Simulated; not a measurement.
**Question.** VSi$_{2}$ in space group P6_422 (No. 181; Si on 6i, V on 3c) is relaxed with DFT-PBE with PAW potentials. What lattice parameters of the conventional cell result?

**Answer.** a = 4.566 Å, c = 6.367 Å.

**Question.** Give the free coordinates with the occupied sites.

**Answer.** In one choice of origin and axes:

```csv
atom,site,symmetry,x,y,z
Si,6i,..2,0.1628,0.3256,0.0000
V,3c,222,0.5000,0.0000,0.0000
```

**Question.** Is it a metal or does it have a gap at this level?

**Answer.** No gap at this level.

The workflow started from an entry of the Crystallography Open Database (COD). Its standing as an ambient phase is unchecked. The cell was relaxed with PBE under the symmetry of its start; its stability against distortions is not shown here. The workflow began spin-polarised and lost its moments.

Potentials: the later of the program's two PAW sets.
